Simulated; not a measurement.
## How far is this InSb2 from the hull?

These are results of DFT PBE, scalar-relativistic, plane waves, PAW, not measurements. All cells share a 420 eV cutoff and Γ-centred k meshes spaced at most about 0.3 Å⁻¹ (about 0.25 or finer for metals, 2π included). No spin polarisation.

Energies over the elements count from the elements' standard structures at the same level, with no fitted energy shifts.

These are static total energies at zero pressure. These runs have no spin–orbit coupling, which can matter for Sb.

The competitors are the elements and 5 reference phases of this chemical system (from databases or known types: In2Sb, In3Sb, In5Sb3, InSb, InSb3), relaxed at the same level; other known phases may be missing.

The candidate was reached from: random cell.

```cif
data_structure
_symmetry_space_group_name_H-M 'P 1'
_symmetry_Int_Tables_number 1
_cell_length_a 5.4723
_cell_length_b 5.4723
_cell_length_c 11.2273
_cell_angle_alpha 90.000
_cell_angle_beta 90.000
_cell_angle_gamma 120.000
_cell_volume 291.17
loop_
_atom_site_label
_atom_site_type_symbol
_atom_site_fract_x
_atom_site_fract_y
_atom_site_fract_z
_atom_site_occupancy
In1 In 0.00000 0.00000 0.00000 1
In2 In 0.00000 0.00000 0.50000 1
Sb1 Sb 0.33333 0.66667 0.00000 1
Sb2 Sb 0.66667 0.33333 0.00000 1
Sb3 Sb 0.00000 0.00000 0.74334 1
Sb4 Sb 0.00000 0.00000 0.25666 1
```

**Question.** Is it stable, and against what?

**Answer.** Not stable. Its formation energy is 0.788 eV/atom. The lowest competing mixture at this composition is this:

| phase | space group | source | share of atoms | ΔE_f (eV/atom) |
| --- | --- | --- | --- | --- |
| Sb | - | element | 0.3333 | -0.0015 |
| InSb | F-43m (No. 216) | COD | 0.6667 | -0.128 |

The lowest database cell of Sb (-0.0015) lies slightly below the reference, hence the non-zero entry.

The mixture lies at -0.086 eV/atom, and the candidate lies 0.87 eV/atom above it. The candidate matches no cell in the subsets of the Crystallography Open Database and the Materials Project at hand. A phase this far over the hull is unlikely to be made.
